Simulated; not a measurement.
WN in space group P-6m2 (No. 187; W on 1a, N on 1f) under volume change, r²SCAN (plane waves, PAW), shape and atoms relaxed at each volume.

| V (Å³/atom) | E − E(relaxed) (meV/atom) | P (GPa) |
|---|---|---|
| 9.264 | 121.7 | 46.32 |
| 9.569 | 51.1 | 28.32 |
| 9.874 | [?] | [?] |
| 10.180 | 0.0 | 0.00 |
| 10.485 | [?] | [?] |
| 10.791 | 41.1 | -20.43 |
| 11.096 | 87.8 | -28.40 |

**Question.** Fill in the missing entries.

**Answer.** 
- 10.485, E − E(relaxed) (meV/atom): 10.8
- 10.485, P (GPa): -11.05
- 9.874, E − E(relaxed) (meV/atom): 12.1
- 9.874, P (GPa): 13.01

**Question.** What does a third-order Birch–Murnaghan fit give for V₀, B₀ and B′?

**Answer.** V₀ = 10.18 Å³/atom, B₀ = 399 GPa, B′ = 4.4.

A made-up cell: these elements were put on the sites of a structure type; the Crystallography Open Database files this formula in space group No. 187, but the cells were not matched. Whether it is the stable phase at ambient conditions was not checked. The cell was relaxed with r²SCAN under the symmetry of its start; whether a distortion lowers the energy is not shown. No spin polarisation was allowed. Spin–orbit coupling is left out wherever it is not named.

Potentials: the later of the program's two PAW sets.
